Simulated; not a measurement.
Input:

Input:
```yaml
crystal:
  lattice:
    - [4.2427042686, 2.6480924218, 0.0]
    - [-4.2427042686, 2.6480924218, 0.0]
    - [-0.5567192189, 0.0, 7.903900301]
  atoms:
    - { symbol: K, position: [0.0, 0.0, 0.5] }
    - { symbol: Sc, position: [0.0, 0.0, 0.0] }
    - { symbol: S, position: [0.3664670848, 0.6335329152, 0.2126879272] }
    - { symbol: S, position: [0.6335329152, 0.3664670848, 0.7873120728] }
    - { symbol: O, position: [0.3126935553, 0.6873064447, 0.3817754268] }
    - { symbol: O, position: [0.6873064447, 0.3126935553, 0.6182245732] }
    - { symbol: O, position: [0.6929412541, 0.7618717876, 0.1864596086] }
    - { symbol: O, position: [0.3070587459, 0.2381282124, 0.8135403914] }
    - { symbol: O, position: [0.7618717876, 0.6929412541, 0.8135403914] }
    - { symbol: O, position: [0.2381282124, 0.3070587459, 0.1864596086] }
    - { symbol: O, position: [0.2353435534, 0.7646564466, 0.079091316] }
    - { symbol: O, position: [0.7646564466, 0.2353435534, 0.920908684] }
kpoints:
  mp_grid: { grid: [6, 6, 4] }
  band_path:
    path:
      - [[0.0, 0.0, 0.0], [0.3478746162, 0.3478746162, 0.0]]  # Γ-C
      - [[-0.3478746162, 0.6521253838, 0.0], [-0.5, 0.5, 0.0], [0.0, 0.0, 0.0], [-0.5, 0.5, 0.5], [-0.3405100558, 0.6594899442, 0.5]]  # C_2-Y_2-Γ-M_2-D
      - [[0.3405100558, 0.3405100558, 0.5], [0.0, 0.0, 0.5], [0.0, 0.0, 0.0]]  # D_2-A-Γ
      - [[0.0, 0.5, 0.5], [0.0, 0.0, 0.0], [0.0, 0.5, 0.0]]  # L_2-Γ-V_2
      - [VBM, CBM]
    npoints: 12
hamiltonian:
  xc: r2scan
  pseudopotentials: { kind: paw }
scf:
  n_extra_bands: 24
  convergence: { dr2_threshold: 0.0000000001 }
  occupations: { method: fixed }
checkpoint: { write: static.run }
output:
  forces: true
  stress: true
  eigenvalues: true
  cutoff_correction: 700 eV
  dos:
    e_range: [-15.0, 12.0]
    de: 0.05
    nscf_kmesh: { grid: [9, 9, 6] }
    projected: { site_lists: { cell: [K, O, S, Sc] } }
```

Output (shortened):

```
Pseudopotential: K, paw, valence charge 9
Pseudopotential: Sc, paw, valence charge 11
Pseudopotential: S, paw, valence charge 6
Pseudopotential: O, paw, valence charge 6
Functional definition: r2SCAN
Crystal: 12 atoms, lattice volume = 177.602 Å³
Basis set: ecut = 500 eV, 4537 PW (Γ), exchange–correlation on 160×160×240 points (64 copies of the dense FFT grid, shifted against one another)
Bands: 64, of which v1, the nominal top of the filled ones, is band 40 counted from 1 (39 counted from 0)
Symmetry: 4 space group operations
Space group: C2/m (ITA 12), of the structure as read, at distance tolerance 5.6e-5 Å
k-points: 47 of 144
SCF iter   1: F=—  HF=-10048.937620 eV  |F-HF|=—  |Δ(HF+E_count)|=         —  Δρ=9.71e-3  dr2=1.80e-1  dr2_τ=1.20e0  ethr=1.77e-3  ⟨swp⟩=4.0  Hψ=11832  notcnv=0  defer=990
preconditioner: auto → Resta (q_TF=auto, 2.389 Å⁻¹)
SCF iter   2: F=—  HF=-10049.116334 eV  |F-HF|=—  |Δ(HF+E_count)|=   1.79e-1  Δρ=4.56e-3  dr2=1.61e-2  dr2_τ=5.06e-3  ethr=2.25e-4  ⟨swp⟩=2.0  Hψ=5270  notcnv=0  defer=990
SCF iter   3: F=—  HF=-10049.114440 eV  |F-HF|=—  |Δ(HF+E_count)|=   1.89e-3  Δρ=1.54e-3  dr2=2.05e-3  dr2_τ=3.27e-4  ethr=2.01e-5  ⟨swp⟩=2.0  Hψ=3746  notcnv=0  defer=1030
SCF iter   4: F=—  HF=-10049.114513 eV  |F-HF|=—  |Δ(HF+E_count)|=   7.28e-5  Δρ=3.73e-4  dr2=1.51e-4  dr2_τ=2.95e-5  ethr=2.56e-6  ⟨swp⟩=2.0  Hψ=3934  notcnv=0  defer=1033
SCF iter   5: F=—  HF=-10049.114545 eV  |F-HF|=—  |Δ(HF+E_count)|=   3.24e-5  Δρ=1.76e-4  dr2=4.24e-5  dr2_τ=7.42e-6  ethr=1.89e-7  ⟨swp⟩=2.0  Hψ=3885  notcnv=0  defer=1032
SCF iter   6: F=—  HF=-10049.114538 eV  |F-HF|=—  |Δ(HF+E_count)|=   6.76e-6  Δρ=3.44e-5  dr2=2.21e-6  dr2_τ=1.94e-7  ethr=5.30e-8  ⟨swp⟩=2.0  Hψ=3573  notcnv=0  defer=866
SCF iter   7: F=—  HF=-10049.114583 eV  |F-HF|=—  |Δ(HF+E_count)|=   4.43e-5  Δρ=1.45e-5  dr2=3.26e-7  dr2_τ=2.76e-8  ethr=2.76e-9  ⟨swp⟩=2.0  Hψ=4013  notcnv=0  defer=866
SCF iter   8: F=—  HF=-10049.114583 eV  |F-HF|=—  |Δ(HF+E_count)|=   2.23e-8  Δρ=3.90e-6  dr2=2.41e-8  dr2_τ=2.43e-9  ethr=4.07e-10  ⟨swp⟩=2.0  Hψ=3622  notcnv=0  defer=866
SCF iter  11: F=-10049.114583 eV  HF=-10049.114583 eV  |F-HF|=2.73e-11  |Δ(HF+E_count)|=  1.56e-10  Δρ=1.17e-7  dr2=3.36e-11  dr2_τ=3.78e-12  ethr=1.00e-12  ⟨swp⟩=12.9  Hψ=18580  notcnv=0
SCF 1 converged in 11 iterations: F = -10049.114583 eV  dr2 = 3.36e-11
NSCF: frozen V_eff on 68 k-points
NSCF: frozen V_eff on 68 k-points
NSCF: frozen V_eff on 68 k-points
NSCF: frozen V_eff on 68 k-points
NSCF: frozen V_eff on 25 k-points
NSCF: frozen V_eff on 20 k-points
NSCF: frozen V_eff on 30 k-points
NSCF: frozen V_eff on 15 k-points
NSCF: frozen V_eff on 2 k-points
NSCF: frozen V_eff on 10 k-points
NSCF: frozen V_eff on 4 k-points
NSCF: frozen V_eff on 10 k-points
NSCF: frozen V_eff on 125 k-points
NSCF: frozen V_eff on 140 k-points
SCF converged after 11 iterations
Free energy (F): -10049.114583 eV
Harris-Foulkes:  -10049.114583 eV  (|F-HF|=2.73e-11)
Internal energy: -10049.114583 eV  (E = F + TS)
E sigma→0 (E₀):  -10049.114583 eV
Estimated correction to a cutoff of 700 eV: -0.043508 eV
Fermi energy:    2.276741 eV
--- Per-component energies (eV) ---
  E_band       = -701.617671
  E_kinetic    = 2177.272699
  E_local      = -6413.505279  (includes V_loc(G=0)·N_el)
  E_nonlocal   = 520.220977
  E_hartree    = 2379.242111
  E_xc         = -1009.285813
  E_vxc        = -1375.770985  (∫ρ·V_xc dr)
  E_paw        = -4254.450877  (= ΣΔE_a)
  E_vpaw       = -457.035711  (= ΣTr[D̂ρ^β])
  E_aug_tail   = 0.008273  (compensation charges beyond the density's cutoff)
  E_vtau       = 88.707989  (kinetic-family band-sum trace: ∫τ·v_τ [+ j·A + Jᵃ·Aᵃ] dr)
  E_ewald      = -3447.706936
  E_core_change = -0.909738  (= ΣΔE_core)
  E_smearing   =  0.000000  (= −TS)
  E_closure    = 0.000000  (closes the sum)
  Σ components = -10049.114583   (vs F -10049.114583, Δ=0.00e0)
  [band-id]    e_kinetic+e_local+e_nonlocal+2·e_hartree+e_vxc+e_vpaw+e_augmentation_tail+e_vtau = -701.617815   (vs E_band -701.617671, Δ=-1.43e-4)
--- Forces (eV/Å), atoms counted from 1 ---
  atom   1  K      0.00000000     0.00000000     0.00000000
  atom   2  Sc     0.00000000     0.00000000     0.00000000
  atom   3  S      0.00085022     0.00000000     0.00000468
  atom   4  S     -0.00085022     0.00000000    -0.00000468
  atom   5  O     -0.00032099     0.00000000     0.00048841
  atom   6  O      0.00032099     0.00000000    -0.00048841
  atom   7  O      0.00014360     0.00060224     0.00100930
  atom   8  O     -0.00014360    -0.00060224    -0.00100930
  atom   9  O     -0.00014360     0.00060224    -0.00100930
  atom  10  O      0.00014360    -0.00060224     0.00100930
  atom  11  O     -0.00197322     0.00000000    -0.00051595
  atom  12  O      0.00197322     0.00000000     0.00051595
  max |Σ_I F_I| component: 0.00e0 eV/Å
--- Stress (GPa, compression-positive) ---
        0.004984       0.000000       0.003261
        0.000000       0.004426       0.000000
        0.003260       0.000000       0.008648
  P = ⅓ Tr σ = 0.0060 GPa (0.060 kbar)
--- Band table (eV; the first three rows and the last of 47) ---
  k-point 0: bands = ["-47.4658", "-25.6363", "-25.2233", "-25.1828", "-25.1304", "-21.6639", "-21.5027", "-17.4614", "-17.3617", "-17.2721", "-17.2352", "-17.2225", "-17.1511", "-8.4549", "-8.3653", "-8.3528", "-7.2325", "-6.4603", "-4.5324", "-4.4188", …
  k-point 1: bands = ["-47.4658", "-25.6368", "-25.2229", "-25.1826", "-25.1304", "-21.6632", "-21.5038", "-17.4574", "-17.3627", "-17.2667", "-17.2342", "-17.2290", "-17.1539", "-8.4678", "-8.3654", "-8.3545", "-7.1646", "-6.5231", "-4.5204", "-4.4129", …
  k-point 2: bands = ["-47.4658", "-25.6373", "-25.2225", "-25.1824", "-25.1304", "-21.6624", "-21.5049", "-17.4533", "-17.3635", "-17.2548", "-17.2424", "-17.2333", "-17.1562", "-8.4804", "-8.3654", "-8.3558", "-7.0818", "-6.6013", "-4.5076", "-4.4069", …
  k-point 46: bands = ["-47.4656", "-25.6344", "-25.2187", "-25.1961", "-25.1322", "-21.5882", "-21.5135", "-17.4441", "-17.3703", "-17.3448", "-17.2819", "-17.2480", "-17.1914", "-8.4576", "-8.3783", "-8.3635", "-6.7835", "-6.4778", "-4.7929", "-4.0983", …
```

Cost: about 7 core-minutes (a rough figure) on shared cores.

The workflow started from a Materials Project entry (that database holds measured and hypothetical structures alike); the Crystallography Open Database copy checked does not list it. Its standing as an ambient phase is unchecked. Symmetry was held in the r²SCAN relaxation; its stability against distortions is not shown here. No spin polarisation was allowed.

Potentials: the later of the program's two PAW sets.

The program is a plane-wave DFT code.
